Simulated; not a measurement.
Li₂Se:
```
Li2Se
1.0
    0.00000     2.99268     2.99268
    2.99268     0.00000     2.99268
    2.99268     2.99268     0.00000
Li Se
2 1
Cartesian
  1.49634   1.49634   1.49634
  4.48903   4.48903   4.48903
  0.00000   0.00000   0.00000
```

Relaxed with r²SCAN.

Problem. Give the optical modes at the zone centre with their infrared and Raman activity from DFPT, plane-wave PAW r²SCAN.

Solution. Transverse frequencies, without the LO–TO term; a row sums one degenerate level.

```csv
ω (cm⁻¹),degeneracy,IR ((D/Å)²/amu),Raman (Å⁴/amu),activity,symmetry
283,3,21.51,0,IR,T1u
350,3,0.00,12,Raman,T2g
```

Problem. How high does the top mode go among those that the LO–TO term moves?

Solution. 389 cm⁻¹ for q along x.

Space group Fm-3m (anti-fluorite). The r²SCAN relaxation kept the symmetry of its start; phonons on a q-mesh show no instability.

Potentials: the later of the program's two PAW sets.
